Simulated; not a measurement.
With r²SCAN (plane waves, PAW), Ge₂Mo in the MoSi2 or CaC2 type structure (I4/mmm) relaxes to a = 3.319 Å, c = 8.191 Å. Its formation energy from the elements is -0.10 eV/atom, with no fitted shifts.

Electronic character: metallic (no gap).

The bulk modulus is 176 GPa. Bader charges are Ge -0.19, Mo +0.37 e.

The workflow started from a Materials Project entry (that database holds measured and hypothetical structures alike); the Crystallography Open Database copy checked does not list it. COD files the formula under space group No. 62, so this cell is another polymorph or a model. Whether it is the stable phase at ambient conditions was not checked. The cell was relaxed with r²SCAN under the symmetry of its start; its stability against distortions is not shown here. No spin polarisation was allowed. The references are the lowest solids computed at this level, not always the standard phases. Scalar-relativistic: spin–orbit coupling is off unless named, which matters more the heavier the elements.

Potentials: the later of the program's two PAW sets.
